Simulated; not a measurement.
## Two-dimensional NbAs$_{4}$Si$_{2}$, first-principles data

NbAs$_{4}$Si$_{2}$:
```
CELL_PARAMETERS angstrom
      3.68192     0.00000     0.00000
     -1.84096     3.18864     0.00000
      0.00000     0.00000    46.00000
ATOMIC_POSITIONS crystal
  As 0.33333 0.66667 0.39177
  Si 0.66667 0.33333 0.41537
  As 0.66667 0.33333 0.46639
  Nb 0.00000 0.00000 0.50000
  As 0.66667 0.33333 0.53361
  Si 0.66667 0.33333 0.58463
  As 0.33333 0.66667 0.60823
```
Free-standing layer in the xy plane with vacuum along z and no interaction between images.

Method: plane-wave PAW PBE. Lattice and atoms are relaxed at this level; other levels are named.

### Structure

```json
{
  "In-plane lattice": "a = 3.682 Å",
  "distance_between_the_outermost_nuclei": "9.96 Å"
}
```

### Electronic structure

```json
{
  "electronic_character": "metallic",
  "work_function": "4.95 eV",
  "Gap with spin–orbit coupling": "none"
}
```

Space group P-6m2 (MA2Z4 (prismatic core, outer Z over the empty site)-type). The layer was typed in or built on a layer type; whether it exists free-standing was not checked. Symmetry was held in the PBE relaxation; whether a distortion lowers the energy is not shown. The workflow began spin-polarised and lost its moments. The cell computed holds a single Nb atom, so no antiferromagnetic order was within reach. Spin–orbit coupling is left out wherever it is not named.

Potentials: the later of the program's two PAW sets.
